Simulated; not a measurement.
The relaxed structure here is a generated cell of Te2Mo: the first start was made by placing the elements on the sites of a structure type, and the end was not matched to a known phase here, so it may be hypothetical. Known forms of Te2Mo include space group No. 194.

The end point of a relaxation of Te$_{2}$Mo. The numbers are results of PBE (plane waves to 420 eV, PAW, scalar-relativistic), not measurements.

```cif
data_MoTe2
_chemical_formula_sum 'Mo1 Te2'
_space_group_name_H-M_alt 'P 1'
_space_group_IT_number 1
_cell_length_a 4.70779
_cell_length_b 4.70779
_cell_length_c 4.70779
_cell_angle_alpha 60.000
_cell_angle_beta 60.000
_cell_angle_gamma 60.000
loop_
_space_group_symop_operation_xyz
  'x, y, z'
loop_
_atom_site_label
_atom_site_type_symbol
_atom_site_fract_x
_atom_site_fract_y
_atom_site_fract_z
_atom_site_occupancy
Mo1 Mo 0.00000 0.00000 0.00000 1
Te1 Te 0.25000 0.25000 0.25000 1
Te2 Te 0.75000 0.75000 0.75000 1
```

### Question
Determine the symmetry and give the standard cell with its independent sites.

### Answer
Space group Fm-3m (No. 225); a = b = c = 6.658 Å, α = β = γ = 90.00°

```
atom  site  symmetry       x       y       z
----  ----  --------  ------  ------  ------
Mo      4a      m-3m  0.0000  0.0000  0.0000
Te      8c      -43m  0.2500  0.2500  0.2500
```

This is the AFLOW prototype AB2_cF12_225_a_c (C1, as in CaF2).

### Question
Give the shortest distances between elements (the closest pairs, up to four, under 3.6 Å).

### Answer
Mo–Te 2.88 Å; Te–Te 3.33 Å.

The volume per atom is 24.59 Å³ and the band gap is zero (metallic). The density of states at the Fermi level is about 1.6 states/eV/atom (0.05 eV Fermi–Dirac broadening, 12×12×12 k-mesh).

No spin polarisation in the result. A magnetic state may lie lower.

The run could not lose the symmetry of its start: the end is stationary, and may be a saddle point rather than a minimum.

All atoms sit on sites fixed by symmetry, so only the cell could relax.
